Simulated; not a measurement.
Al$_{3}$GaN$_{4}$:
```cif
data_Al3GaN4
_chemical_formula_sum 'Ga1 N4 Al3'
_space_group_name_H-M_alt 'P 1'
_space_group_IT_number 1
_cell_length_a 3.13003
_cell_length_b 3.13003
_cell_length_c 10.08187
_cell_angle_alpha 90.000
_cell_angle_beta 90.000
_cell_angle_gamma 120.000
loop_
_space_group_symop_operation_xyz
  'x, y, z'
loop_
_atom_site_label
_atom_site_type_symbol
_atom_site_fract_x
_atom_site_fract_y
_atom_site_fract_z
_atom_site_occupancy
Ga1 Ga 0.33333 0.66667 0.00566 1
N1 N 0.33333 0.66667 0.20052 1
Al1 Al 0.66667 0.33333 0.25788 1
N2 N 0.66667 0.33333 0.44644 1
Al2 Al 0.33333 0.66667 0.50476 1
N3 N 0.33333 0.66667 0.69320 1
Al3 Al 0.66667 0.33333 0.75127 1
N4 N 0.66667 0.33333 0.93981 1
```

Relaxed with PBEsol. PBEsol (plane waves, PAW) gives a gap of 3.28 eV.

Problem. What gap does HSE06 give on the same cell (PAW)?

Solution. 4.67 eV, 1.39 eV more. The hybrid was solved on a coarser mesh and at special points; the gap given is the minimum over both.

```json
[
 {"k": "Γ", "v1 PBEsol": "0.00", "c1 PBEsol": "3.28", "v1 HSE06": "0.00", "c1 HSE06": "4.67"},
 {"k": "A", "v1 PBEsol": "-0.01", "c1 PBEsol": "4.01", "v1 HSE06": "?", "c1 HSE06": "?"},
 {"k": "K", "v1 PBEsol": "-1.07", "c1 PBEsol": "4.75", "v1 HSE06": "?", "c1 HSE06": "?"},
 {"k": "H", "v1 PBEsol": "-1.72", "c1 PBEsol": "5.45", "v1 HSE06": "?", "c1 HSE06": "?"},
 {"k": "M", "v1 PBEsol": "-0.90", "c1 PBEsol": "4.64", "v1 HSE06": "?", "c1 HSE06": "?"},
 {"k": "L", "v1 PBEsol": "-1.10", "c1 PBEsol": "4.36", "v1 HSE06": "-1.20", "c1 HSE06": "5.77"}
]
```

Problem. Top valence (v1) and lowest conduction level (c1) in eV from each method's valence maximum (which need not be a listed point): supply the withheld HSE06 values.

Solution. 
- H, v1 HSE06: -1.87
- H, c1 HSE06: 6.88
- A, v1 HSE06: -0.01
- A, c1 HSE06: 5.43
- M, v1 HSE06: -0.99
- M, c1 HSE06: 6.06
- K, v1 HSE06: -1.15
- K, c1 HSE06: 6.13

Cost on shared cores: the PBEsol run (SCF on a 10×10×3 mesh, then bands and DOS) about 100 core-seconds (a rough figure), the HSE06 run (SCF on 6×6×2, then a few points) around 4 core-minutes (rough); the tasks are unlike.

Space group P3m1. The start of the workflow was typed in or built on a structure type; neither database checked (COD, Materials Project) lists it. Whether it is the stable phase at ambient conditions was not checked. The PBEsol relaxation kept the symmetry of its start; its stability against distortions is not shown here. Scalar-relativistic: spin–orbit coupling is off unless named, which matters more the heavier the elements.

Potentials: the earlier of the program's two PAW sets. The files were generated under PBE; for other functionals the program regenerates the frozen cores, and for LDA and PBEsol the local potential too.
